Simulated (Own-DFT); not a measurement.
# Strain and stress in 4H SiC, 72 atoms (C36Si36)

Calculated, not measured: single-point runs of Own-DFT, a retired in-house plane-wave DFT program that no person has reviewed, on unrelaxed cells, without spin or spin-orbit coupling.

Settings: PBE; PseudoDojo norm-conserving scalar-relativistic files; cutoff 42 hartree; 4 x 4 x 3 k mesh centred on Gamma; Fermi-Dirac smearing of 0.1 eV.

Keep in mind: forces on such cells passed a denser k mesh, each cell not checked; stress not checked against mesh or cutoff.

Unstrained cell vectors in Å: (9.248, 0.000, 0.000); (-4.624, 8.009, 0.000); (0.000, 0.000, 10.068). The unstrained cell has measured lattice constants (interpolated for alloys), not those of this functional. That, the random moves and any unrelaxed bonds set the pressure at no strain. The cell is deformed uniformly in each run, and the atoms keep their fractional places. Each atom got a random Gaussian move of width 0.05 Å along each axis. Strains are tensor components in per cent; tension counts as positive stress, and P is minus the mean normal stress.

| run | e_xx (%) | e_yy (%) | e_zz (%) | e_yz (%) | e_xz (%) | e_xy (%) | s_xx (GPa) | s_yy (GPa) | s_zz (GPa) | s_yz (GPa) | s_xz (GPa) | s_xy (GPa) | P (GPa) | E (meV/atom) |
|---|---|---|---|---|---|---|---|---|---|---|---|---|---|---|
| 1 | -0.42 | 1.24 | -0.05 | 0.56 | -1.66 | -1.10 | -6.26 | 0.10 | -6.20 | 1.09 | -6.16 | -5.70 | 4.12 | 23.6 |
| 2 | -1.03 | 0.45 | 0.98 | -1.72 | -1.47 | -1.02 | -9.84 | -2.34 | -0.75 | -6.04 | -4.48 | -4.60 | 4.31 | 6.4 |
| 3 | -1.03 | 1.08 | 1.59 | 0.56 | 0.73 | 1.15 | -8.57 | -0.01 | 3.72 | 2.54 | 2.30 | 5.84 | 1.62 | 0.0 |
| 4 | 0.64 | -0.83 | -0.82 | -1.81 | -0.50 | -1.03 | -0.95 | -9.64 | -12.18 | -4.76 | -1.69 | -3.39 | 7.59 | 17.7 |
| 5 | -1.73 | 1.38 | -0.47 | -0.25 | 0.11 | 1.95 | -14.67 | -0.22 | -8.10 | -0.93 | 0.39 | 9.30 | 7.66 | 27.0 |
| 6 | 0.87 | -1.74 | 0.29 | -0.40 | 1.94 | -1.06 | -0.73 | -15.97 | -5.51 | -0.76 | 7.21 | -4.06 | 7.40 | 28.2 |
| 7 | -0.12 | 1.73 | 1.75 | 0.68 | 1.85 | -1.38 | -3.22 | 3.70 | 3.93 | 2.31 | 5.52 | -5.79 | -1.47 | 20.4 |
| 8 | 0.78 | -1.84 | -0.35 | 0.56 | -0.18 | -0.43 | -2.68 | -13.43 | -9.69 | 1.07 | -0.31 | -3.05 | 8.60 | 15.6 |
| 9 | 0.27 | 1.42 | 1.97 | 0.92 | -0.57 | 1.45 | -2.60 | 1.86 | 5.46 | 3.64 | -2.39 | 5.12 | -1.57 | 28.6 |
| 10 | 1.75 | 0.27 | 0.97 | 1.83 | 1.57 | -1.17 | 4.73 | -0.95 | 0.21 | 5.61 | 4.50 | -4.73 | -1.33 | 6.7 |
| 11 | -1.54 | 0.00 | 1.20 | 1.28 | 1.42 | -0.19 | -12.83 | -5.26 | -1.31 | 5.25 | 6.08 | -2.49 | 6.47 | 20.2 |
| 12 | -1.87 | 0.99 | 0.50 | -1.08 | -0.07 | 1.44 | -14.87 | -1.03 | -4.38 | -4.82 | -0.91 | 7.26 | 6.76 | 25.4 |
| 13 | -1.59 | 1.36 | 0.03 | 0.77 | 1.90 | 0.76 | -14.31 | 2.17 | -6.82 | 2.77 | 5.79 | 4.03 | 6.32 | 30.0 |
| 14 | 0.43 | 1.89 | -1.32 | -0.27 | 1.30 | -1.55 | -2.51 | 4.95 | -12.65 | -1.54 | 3.48 | -7.34 | 3.40 | 26.5 |
| 15 | 0.96 | -0.64 | 1.51 | 1.10 | -1.62 | -1.35 | -2.73 | -5.28 | 2.86 | 2.61 | -5.09 | -8.00 | 1.71 | 24.6 |
| 16 | 0.21 | -0.07 | -0.72 | -1.36 | -0.66 | -0.59 | -5.12 | -1.49 | -16.58 | -4.32 | -1.17 | -1.76 | 7.73 | 58.3 |
| 17 | 1.24 | 0.64 | -0.45 | 0.46 | -0.54 | 1.41 | ? | ? | ? | ? | ? | ? | ? | ? |

E is the free energy for each atom above the lowest run shown.

## Worked fit

Each stress component was fitted by least squares to a constant and the strains of the runs shown, as fractions, with shears doubled. Shear strains stay in the fit of a normal stress only where such slopes are resolved. The slopes, in GPa:

```
stress  at no strain  per e_xx  per e_yy  per e_zz  scatter
  s_xx          -5.3  539 ± 31   60 ± 30   34 ± 30     1.19
  s_yy          -4.7   77 ± 44  514 ± 42    8 ± 43     1.66
  s_zz          -7.2   43 ± 45   74 ± 43  618 ± 43     1.70
```

The slope of each shear stress on twice its own strain, from a fit on all six strains: yz 153 ± 13, xz 166 ± 6, xy 236 ± 12 GPa. These are stiffnesses along x, y and z of the frame in which the cell vectors are given, with the crystal's c axis along z: C11, C12, C13 and C33. Hexagonal symmetry asks that xx and yy behave alike, which is a second check on the noise. These are clamped-ion slopes: internal relaxation, where symmetry allows it, would soften some. Slopes across the diagonal should nearly agree, so their difference gauges the noise. A ninth of the table's sum, 219 ± 7 GPa, estimates the bulk modulus near the mean pressure of these runs, 4.3 GPa, so it lies above the value at zero pressure.

## Check

The question: what normal stresses and pressure should run 17 give?

The fitted form gives s_xx = 1.6, s_yy = -0.5, s_zz = -9.0 and P = 2.6 GPa. The run itself gave 2.81, -1.71, -6.65 and P = 1.85 GPa.
